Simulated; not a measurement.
Nb (bcc (W type)), relaxed and computed with several functionals (plane waves, PAW). Much of their spread follows the volume that each gives.

| functional | V (Å³/atom) | B₀ by P(V) fit (GPa) |
|---|---|---|
| r²SCAN | 18.01 | 172 |
| PBEsol | 17.48 | 181 |
| PBE | 18.11 | 168 |
| LDA | 17.13 | ? |

Q: Fit a straight line to ln B₀ against ln V and predict the withheld value.

A: Least squares on the 3 shown rows: ln B₀ = -1.97 × ln V + (10.836), with a scatter of 1 %. For LDA this gives 189. The run itself gave 188, within the scatter.

All cells were relaxed under the symmetry of their starts (and spin orders); stability against distortions was not tested throughout. Rows with no word on spin ran without spin polarisation. Spin–orbit coupling is left out wherever it is not named.

Potentials: the earlier of the program's two PAW sets. The files were generated under PBE; for other functionals the program regenerates the frozen cores, and for LDA and PBEsol the local potential too.

The program is a plane-wave DFT code.
